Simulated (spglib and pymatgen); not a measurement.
Film: ScPd, Pm-3m (No. 221), a = b = c = 3.2995 Å, α = β = γ = 90.00°.

Substrate: Si, Fd-3m, origin choice 1 (No. 227), a = b = c = 5.4437 Å, α = β = γ = 90.00°; face (111).

Problem. How well do low-index faces of ScPd match Si (111)? Give a small common cell within about 3 % in length and 1 % in angle.

Solution. Several could match; the one computed here: lattice matching after Zur and McGill, cells up to 250 Å², about 3 % in length and 1 % in angle, strain as put on the film; geometry alone, chemistry at the interface ignored.

| film face | film meshes | substrate meshes | area (Å²) | side 1 (Å) | side 2 (Å) | angle (°) | strain 1 (%) | strain 2 (%) |
|---|---|---|---|---|---|---|---|---|
| (001) | 6 | 5 | 64.2 | 6.67 | 10.18 | 70.9 | +1.0 | -2.4 |
| (110) | 4 | 5 | 64.2 | 6.67 | 10.18 | 70.9 | +1.0 | +2.9 |
| (111) | 9 | 13 | 166.8 | 13.88 | 13.88 | 60.0 | -0.9 | -0.9 |
| (211) | none | – | – | – | – | – | – | – |

Si: Coordinates from mp-149 of the Materials Project (computed, not measured).

Structure: Materials Project mp-2781, relaxed with DFT. Worked out with spglib and pymatgen to 0.01 Å.
